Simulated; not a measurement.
GeMo: computed property card

GeMo:
```cif
data_Ge4Mo4
_chemical_formula_sum 'Ge4 Mo4'
_space_group_name_H-M_alt 'Fm-3m'
_space_group_IT_number 225
_space_group_name_Hall '-F 4 2 3'
_cell_length_a 5.11224
_cell_length_b 5.11224
_cell_length_c 5.11224
_cell_angle_alpha 90.000
_cell_angle_beta 90.000
_cell_angle_gamma 90.000
loop_
_atom_site_label
_atom_site_type_symbol
_atom_site_symmetry_multiplicity
_atom_site_Wyckoff_symbol
_atom_site_fract_x
_atom_site_fract_y
_atom_site_fract_z
_atom_site_occupancy
Ge1 Ge 4 a 0.00000 0.00000 0.00000 1
Mo1 Mo 4 b 0.50000 0.50000 0.50000 1
```
(The calculation used a cell of 2 atoms; values per cell refer to that cell.)

Space group Fm-3m (No. 225), rock salt; conventional cell a = b = c = 5.112 Å, α = β = γ = 90.00°.

Method: r²SCAN (plane waves, PAW). The cell and atoms are relaxed at this level. Other levels are named where they apply.

Cell and energy:

```json
{
 "volume_per_atom": "16.70 Å³",
 "density": "8.38 g/cm³",
 "Formation energy from the elements (no fitted shifts)": "0.48 eV/atom"
}
```

Electronic structure:

```json
{
  "electronic_character": "metallic (no gap)",
  "Density of states at the Fermi level": "1.2 states/eV per atom (mean over ±0.08 eV)"
}
```

Mechanics:

```json
{
  "Bulk modulus (Birch–Murnaghan fit)": "169 GPa",
  "Pressure derivative B′": "4.4",
  "Elastic constants (relaxed ions, GPa)": "C11 = 369, C12 = 68.7, C44 = -9.4",
  "mechanical_stability": "unstable (C has a negative eigenvalue)"
}
```

A made-up cell: these elements were put on the sites of a structure type; neither database checked (COD, Materials Project) lists it. It is not a stable phase at this level: it lies 0.48 eV/atom above the elements, and its negative C44 makes it unstable to shear. Symmetry was held in the r²SCAN relaxation. The run is not spin-polarised. As this level gives no gap, shear constants depend on the k-mesh and smearing (Fermi–Dirac, 0.1 eV here). The references are the lowest solids computed at this level, not always the standard phases. Spin–orbit coupling is left out wherever it is not named.

Potentials: the later of the program's two PAW sets.
